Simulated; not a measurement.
Input and command of a calculation (plane waves; scalar-relativistic PAW potentials unless the input names others):

```yaml
crystal:
  lattice:
    - [4.3818137637, 0.0, 0.0]
    - [0.0, 4.3818137637, 0.0]
    - [0.0, 0.0, 4.3818137637]
  atoms:
    - { symbol: Xx, position: [0.5, 0.0, 0.0] }
    - { symbol: As, position: [0.0, 0.5, 0.0] }
    - { symbol: As, position: [0.0, 0.0, 0.5] }
    - { symbol: O, position: [0.0, 0.0, 0.0] }
basis:
  ecutwfc: 420
kpoints:
  mp_grid: { grid: [10, 10, 10] }
hamiltonian:
  xc: pbe
scf:
  occupations: { method: gaussian, width: 0.1 }
  max_iter: 100
output:
  forces: true
  eigenvalues: true
  stress: true
```

```bash
dft run input.yaml --threads 1 --pin off --max-ram 2560MiB --backend cpu --events-out ev --progress --plain --runs-dir out
```

**Question.** What is wrong with this input?

**Answer.** The program refuses it, because of an unknown element (crystal.atoms[0].symbol: "As" → "Xx"). With the sound run's settings it is accepted.

Abridged log:
```
Error: YAML parse error: error: line 7 column 17: `Xx` is not an element symbol (H … Og, case-exact)
 --> <input>:7:17
  |
5 |     - [0.0, 0.0, 4.3818137637]
6 |   atoms:
7 |     - { symbol: Xx, position: [0.5, 0.0, 0.0] }
  |                 ^ `Xx` is not an element symbol (H … Og, case-exact)
8 |     - { symbol: As, position: [0.0, 0.5, 0.0] }
9 |     - { symbol: As, position: [0.0, 0.0, 0.5] }
  |
```